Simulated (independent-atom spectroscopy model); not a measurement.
# X-ray reflectivity of NiO / Si

Simulated: specular X-ray reflectivity by Parratt recursion with Névot-Croce roughness and Henke factors; no beam divergence or background; θ is the grazing angle of incidence, not 2θ. Photon energy 10000 eV; layers from the top.

```csv
layer,density (g/cm³),thickness (nm),roughness of its top (nm)
NiO,6.4,11.4,0.68
Si,2.33,substrate,0.77
```

| θ (°) | log₁₀ R |
| --- | --- |
| 0.1 | -0.03 |
| 0.15 | -0.05 |
| 0.2 | -0.09 |
| 0.25 | -0.19 |
| 0.3 | -0.41 |
| 0.35 | -0.90 |
| 0.4 | -1.87 |
| 0.45 | -2.22 |
| 0.5 | -1.90 |
| 0.55 | -1.98 |
| 0.6 | -2.33 |
| 0.65 | -3.00 |
| 0.7 | -3.54 |
| 0.75 | -3.10 |
| 0.8 | -2.98 |
| 0.85 | -3.12 |
| 0.9 | -3.48 |
| 0.95 | -4.13 |
| 1 | -4.39 |
| 1.05 | -4.03 |
| 1.1 | -3.94 |
| 1.15 | -4.08 |
| 1.2 | -4.42 |
| 1.25 | -4.99 |
| 1.3 | -5.24 |
| 1.35 | -4.97 |
| 1.4 | -4.89 |
| 1.45 | -5.01 |
| 1.5 | -5.33 |
| 1.55 | -5.82 |
| 1.6 | -6.11 |
| 1.65 | -5.94 |
| 1.7 | -5.87 |
| 1.75 | -5.98 |
| 1.8 | -6.27 |
| 1.85 | -6.70 |
| 1.9 | -7.01 |
| 1.95 | -6.95 |
| 2 | -6.91 |
| 2.05 | -7.02 |

The reflectivity stays below one half from 0.3° on. Away from its ends the grid shows 6 minima deeper than 0.02 in log₁₀ R, and log₁₀ R is -7.0 at 2.05°.
